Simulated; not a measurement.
SiRu (CsCl type, Pm-3m) at seven volumes, r²SCAN in a plane-wave PAW code, scaled uniformly. One row is withheld.

```json
[
 {"V (Å³/atom)": "11.246", "P (GPa)": "33.07"},
 {"V (Å³/atom)": "11.617", "P (GPa)": "20.20"},
 {"V (Å³/atom)": "11.988", "P (GPa)": "?"},
 {"V (Å³/atom)": "12.359", "P (GPa)": "0.00"},
 {"V (Å³/atom)": "12.729", "P (GPa)": "-7.72"},
 {"V (Å³/atom)": "13.100", "P (GPa)": "-14.20"},
 {"V (Å³/atom)": "13.471", "P (GPa)": "-19.69"}
]
```

Question: Fit the shown pressures and predict the withheld one.

Answer: P = (3/2)B₀(x^(7/2) − x^(5/2))[1 + (3/4)(B′ − 4)(x − 1)] with x = (V₀/V)^(2/3). Least squares on the six rows gives V₀ = 12.360 Å³/atom, B₀ = 280 GPa, B′ = 4.71. At V = 11.988, x = 1.0206 and P = 9.20 GPa. The run itself gave 9.24 GPa.

The first step of the workflow began from a Materials Project structure, measured or hypothetical; the Crystallography Open Database copy checked does not list it. Its standing as an ambient phase is unchecked. The r²SCAN relaxation kept the symmetry of its start; its stability against distortions is not shown here. No spin polarisation was allowed.

Potentials: the later of the program's two PAW sets.
